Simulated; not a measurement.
AlPt₃C:
```xyz
5
Lattice="4.1325 0.0000 0.0000 0.0000 4.1325 0.0000 0.0000 0.0000 4.1325" Properties=species:S:1:pos:R:3 pbc="T T T"
Al     0.0000     0.0000     0.0000
Pt     0.0000     2.0663     2.0663
Pt     2.0663     0.0000     2.0663
Pt     2.0663     2.0663     0.0000
C      2.0663     2.0663     2.0663
```

Relaxed with PBEsol. Special points in fractions of this cell's reciprocal vectors: Γ (0.000, 0.000, 0.000); X (0.000, 0.500, 0.000); M (0.500, 0.500, 0.000); R (0.500, 0.500, 0.500).

### Question
List the band energies nearest the Fermi level at these points for plane-wave PAW PBEsol with spin–orbit coupling.

### Answer
In eV from the Fermi level; about four levels below and three above (degenerate sets whole), none deeper than 8.9 eV; points with the same levels are listed once.

| k | below | above |
|---|---|---|
| Γ | -0.83 -0.83 -0.83 -0.83 | 0.71 0.71 1.13 1.13 1.13 1.13 |
| X | -0.54 -0.54 -0.30 -0.30 | 1.10 1.10 3.17 3.17 |
| M | -0.82 -0.82 -0.33 -0.33 | 0.95 0.95 2.03 2.03 |
| R | -1.18 -1.18 -1.18 -1.18 | 0.95 0.95 1.00 1.00 1.00 1.00 |

Space group Pm-3m (anti-perovskite). The start of the workflow was typed in or built on a structure type; neither database checked (COD, Materials Project) lists it. Whether it is the stable phase at ambient conditions was not checked. The cell was relaxed with PBEsol under the symmetry of its start. At this level the phase is dynamically unstable (imaginary phonons). No spin polarisation was allowed. Its formation energy is positive at this level, so it is also unstable against decomposition into the elements.

Potentials: the earlier of the program's two PAW sets. The files were generated under PBE; for other functionals the program regenerates the frozen cores, and for LDA and PBEsol the local potential too.
